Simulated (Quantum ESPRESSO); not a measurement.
# Strain and stress in SiPF3O3

The results below are calculated, not measured. They come from pw.x of Quantum ESPRESSO 7.5, a plane-wave density functional program, with PseudoDojo standard norm-conserving files (v0.5 for PBE, v0.4.1 for LDA and PBEsol). The cells are made up: elements, strain and atom displacements were drawn at random, and nothing was relaxed. There is no spin polarisation, spin-orbit coupling or dispersion term.

The cell has 9 sites of a quartz lattice. Sites 1 to 3 hold Si P empty; sites 4 to 9 hold F O O F O F. Cell vectors in Å: (5.143, 0.000, 0.000); (-2.571, 4.454, 0.000); (0.000, 0.000, 5.711). Settings: PBE, cutoff 1143 eV, 5 x 5 x 4 k mesh shifted by half a step, Fermi-Dirac smearing of 0.025 eV.

Each run adds a strain along z to one cell, with the atoms carried along; the vectors above are those of run 4. Stress is positive in tension and P is minus a third of its trace. E is the free energy for each atom above the lowest run shown. The last column is band 25 less band 24 at Gamma, from a band step after each run.

```
run,strain (%),s_xx (GPa),s_yy (GPa),s_zz (GPa),s_xy (GPa),P (GPa),E (meV/atom),level step at Gamma (eV)
1,-1.68,14.53,14.02,8.90,-2.69,-12.48,0.00,3.046
2,-1.07,14.78,14.25,10.09,-2.64,-13.04,5.90,2.990
3,-0.65,14.95,14.40,10.89,-2.59,-13.41,10.30,2.950
4,0.08,15.22,14.64,12.24,-2.52,-14.04,18.95,2.880
6,2.08,15.85,15.19,15.70,-2.33,-15.58,47.45,2.677
7,2.44,15.95,15.27,16.28,-2.29,-15.83,53.25,2.641
5,0.39,?,?,?,?,?,?,?
```

A rerun of one of these cells at 1437 eV and k mesh 7 x 7 x 6 moved values by no more than 0.003 eV in the cell's energy, 0.02 GPa in stress and 0.002 eV/Å in force.

## Worked fit

A parabola through the six runs shown gives s_zz = 12.10 + 1.83 e - 0.045 e² GPa, with e in per cent and a scatter of 0.01 GPa. The slope is a stiffness of 183 ± 1 GPa for each unit of this strain at e = 0. The atoms are clamped, and relaxing them would in general lower it. The error is the larger of the fit's own and the change that a cubic makes, rounded up.

## Withheld run

Question: what s_zz should run 5 give?

The fit gives 12.81 GPa. The calculation gave 12.80 GPa.

```
run  strain (%)  s_xx (GPa)  s_yy (GPa)  s_zz (GPa)  s_xy (GPa)  P (GPa)  E (meV/atom)  level step at Gamma (eV)
  5        0.39       15.33       14.74       12.80       -2.49   -14.29         22.91                     2.849
```